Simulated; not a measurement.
InGa₂O and its competing phases

These are results of DFT PBE, scalar-relativistic, plane waves, PAW, not measurements. All cells share a 420 eV cutoff and Γ-centred k meshes spaced at most about 0.3 Å⁻¹ (about 0.25 or finer for metals, 2π included). No spin polarisation.

Energies over the elements count from the elements' standard structures at the same level (O₂ as a molecule), with no fitted energy shifts.

Temperature and zero-point effects are left out. In InGa2O R-3m an odd number of electrons in the primitive cell allows no gap without spin; a larger cell or a magnetic state could open one.

The competitors are the elements and 11 reference phases of this chemical system (from databases or known types, among them Ga2O, Ga2O3, GaO, In2O, In2O3, In3Ga, InGa, InGa3), relaxed at the same level; other known phases may be missing.

The candidate was reached from: random cell.

```
In Ga O
1.0
     2.56433    1.48051    4.40073
    -2.56433    1.48051    4.40073
     0.00000   -2.96103    4.40073
In Ga O
1 2 1
Direct
  0.50000 0.50000 0.50000
  0.86136 0.86136 0.86136
  0.13864 0.13864 0.13864
  0.00000 0.00000 0.00000
```

The lowest competing mixture at this composition:

```csv
phase,space group,source,share of atoms,ΔE_f (eV/atom)
In,-,element,0.2500,-0.0017
Ga,-,element,0.3333,-0.0013
Ga2O3,C2/m (No. 12),Materials Project,0.4167,-1.823
```

The lowest database cells of In (-0.0017) and Ga (-0.0013) lie slightly below the reference, hence the non-zero entries.

**Question.** What are the hull's energy here, the candidate's formation energy and its margin?

**Answer.** The hull lies at -0.761 eV/atom, the weighted sum of the last column. The candidate has -0.365 eV/atom, which is 0.40 eV/atom above it. The candidate matches no cell in the subsets of the Crystallography Open Database and the Materials Project at hand. The margin is far too high for a likely synthesis.
